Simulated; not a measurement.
Stability checks on a candidate for Li3Rh

The cell was found from a structure generator's guess, not taken from experiment.

Method: DFT PBE, scalar-relativistic, plane waves, PAW. Cutoff 420 eV, Γ-centred 18×10×10 mesh (4-atom cell), Gaussian smearing of 0.10 eV, no spin polarisation.

```
CELL_PARAMETERS angstrom
2.56540 0.00000 0.00000
0.00000 4.38515 0.00000
-0.71052 0.00000 5.08257
ATOMIC_POSITIONS crystal
Li 0.81651 0.00000 0.77650
Li 0.00000 0.50000 0.50000
Li 0.18349 0.00000 0.22350
Rh 0.50000 0.50000 0.00000
```

The zero of energy is the elements' standard structures at the same level; no fitted shifts are applied.

Problem. These tests were run: energy against the elements; random kick, then relaxation without symmetry; phonons at Γ. What do they show?

Solution.

| test | result |
| --- | --- |
| energy against the elements | −0.10 eV/atom |
| random kick, then relaxation without symmetry | returns |
| phonons at Γ | lowest optical mode 98 cm⁻¹ |

It fails none of these tests. Whether a mixture of other phases lies lower isn't tested here. Phonons away from Γ weren't computed.

The kick test ran on a coarse mesh. The run for the phonons used a 20×10×10 k mesh and Fermi–Dirac smearing of 0.15 eV.

Wall time of the runs, where recorded: PBE single point (2 runs, 4 atoms), 2 to 12 s each; PBE cell relaxation (4 atoms), 58 s; PBE phonon run, 8.1 min. They ran on one thread of Arm Neoverse V1. Each time covers all that its run computed. The hosts were shared, so the times are rough. The program was a development build.
